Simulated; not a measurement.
TaTe (CsCl type), relaxed and computed with several functionals (plane waves, PAW).

```csv
functional,a (Å),ΔH_f (eV/atom),B₀ by P(V) fit (GPa)
r²SCAN,3.404,0.22,153
PBE,…,…,…
PBEsol,3.377,0.10,161
```

Task: Some entries are withheld; supply them.

Result: 
- PBE, a (Å): 3.419
- PBE, ΔH_f (eV/atom): 0.21
- PBE, B₀ by P(V) fit (GPa): 145

Typed or built starts, not in the databases checked: TaTe, CsCl type. All cells were relaxed under the symmetry of their starts (and spin orders); stability against distortions was not tested throughout. Rows with no word on spin ran without spin polarisation. Scalar-relativistic: spin–orbit coupling is off unless named, which matters more the heavier the elements.

Potentials: the later of the program's two PAW sets.

The program is a plane-wave DFT code.

Formation energies count from the lowest solids of the elements computed at the same level, not from gases.
